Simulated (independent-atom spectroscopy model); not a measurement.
X-ray reflectivity of Ir / Ga₂O₃ / ZnSe / Si

Simulated: specular X-ray reflectivity by Parratt recursion with Névot-Croce roughness and Henke factors; no beam divergence or background; θ is the grazing angle of incidence, not 2θ. Photon energy 10000 eV; layers from the top.

```tsv
layer	density (g/cm³)	thickness (nm)	roughness of its top (nm)
Ir	20.59	25.9	0.88
Ga₂O₃	5.38	4.45	0.61
ZnSe	4.78	35.7	0.77
Si	2.33	substrate	0.91
```

(θ (°), log₁₀ R): (0.060, -0.01), (0.070, -0.01), (0.080, -0.01), (0.090, -0.01), (0.100, -0.02), (0.110, -0.02), (0.120, -0.02), (0.130, -0.02), (0.140, -0.02), (0.150, -0.02), (0.160, -0.03), (0.170, -0.03), (0.180, -0.03), (0.190, -0.03), (0.200, -0.03), (0.210, -0.03), (0.220, -0.04), (0.230, -0.04), (0.240, -0.04), (0.250, -0.04), (0.260, -0.05), (0.270, -0.05), (0.280, -0.05), (0.290, -0.06), (0.300, -0.06), (0.310, -0.06), (0.320, -0.07), (0.330, -0.07), (0.340, -0.08), (0.350, -0.08), (0.360, -0.09), (0.370, -0.09), (0.380, -0.10), (0.390, -0.11), (0.400, -0.12), (0.410, -0.14), (0.420, -0.16), (0.430, -0.19), (0.440, -0.23), (0.450, -0.30), (0.460, -0.44), (0.470, -0.62), (0.480, -0.72), (0.490, -0.71), (0.500, -0.76), (0.510, -0.93), (0.520, -1.19), (0.530, -1.40), (0.540, -1.36), (0.550, -1.24), (0.560, -1.16), (0.570, -1.16), (0.580, -1.26), (0.590, -1.48), (0.600, -1.80), (0.610, -2.09), (0.620, -2.07), (0.630, -1.88), (0.640, -1.70), (0.650, -1.59)

The reflectivity stays below one half from 0.45° on. Away from its ends the grid shows 2 minima deeper than 0.02 in log₁₀ R, and log₁₀ R is -1.6 at 0.65°.
